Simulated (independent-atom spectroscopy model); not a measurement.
KMo₃S₃: X-ray fluorescence

Material: KMo₃S₃, density 4.675 g/cm³ (from a DFT-relaxed cell). Calculated with the Sherman equation for a thick sample under monochromatic light: primary fluorescence only, ideal detector. Only a fixed set of main lines is modelled (Kα, Kβ; from Sc Lℓ, Lη, Lα, Lβ1-4,6,15, Lγ1-3; from Gd Mα and Mβ, which are rough), and Siegbahn partners within 80 eV are merged at their weighted mean. Lines under 1 keV or 0.3 % are left out.

Conditions: 22.163 keV photons, incidence 45°, take-off 45° from the surface.

```tsv
energy (keV)	assignment	relative intensity	depth (μm)
2.293	Mo Lα1,2	0.65	2.5
2.395	Mo Lβ1	0.30	2.7
17.374	Mo Kα2	52.2	25
17.479	Mo Kα1	100.0	25
19.601	Mo Kβ1,3	27.7	27
19.965	Mo Kβ2	4.2	27
```

The depth is the 1/e sampling depth of each line in this geometry.

No peak is listed for K, S: its lines are not excited, lie outside the range or fall under the cut.
